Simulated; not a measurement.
LiPb under strain

The calculation used DFT PBEsol, scalar-relativistic, plane waves, PAW. (420 eV cutoff, 12×12×6 k-mesh, Gaussian smearing of 0.10 eV, no spin polarisation)

Starting point, cell and atoms relaxed:

```
CELL_PARAMETERS angstrom
4.96701 0.00000 0.00000
-2.48351 4.30156 0.00000
0.00000 0.00000 6.09588
ATOMIC_POSITIONS crystal
Li 0.33333 0.66667 0.16667
Li 0.00000 0.00000 0.50000
Li 0.66667 0.33333 0.83333
Pb 0.00000 0.00000 0.00000
Pb 0.66667 0.33333 0.33333
Pb 0.33333 0.66667 0.66667
```

Deformation: shear that moves c along a by the strain times its height over the a-b plane, the cell held and the atoms relaxed, all within the symmetry that the strain leaves. Energies are extrapolated to zero smearing. On this cell's mesh the reference holds a stress of up to 0.12 GPa.

Spin–orbit coupling is left out, which can shift energies with elements as heavy as these.

```csv
strain (%),ΔE (meV/atom),a (Å),b (Å),c (Å)
+0.0,0.0,4.967,4.967,6.096
+1.0,0.2,4.967,4.967,6.096
+2.0,0.6,4.967,4.967,6.097
+3.0,1.2,4.967,4.967,6.099
+4.0,1.9,4.967,4.967,6.101
+6.0,3.7,4.967,4.967,6.107
```

(1) Does one stiffness describe the whole range?

Results:

(1) No: the innermost pair of points gives (1/V) d²E/dε² = 22 GPa and a cubic fit over all points 18 GPa, so terms beyond the third order count over this range.

Timing: 6 of the runs behind this (PBEsol single point; inputs of 6 atoms) needed 29 s to 4 min of wall time each (median 3 min), on one thread of Arm Neoverse N1 or Arm Neoverse V1. Launch command: `dft run input.yaml --threads 1 --pin off --max-ram 2560MiB --backend cpu --events-out ev --progress --plain --runs-dir out`. The hosts were shared, and the program was a development build.
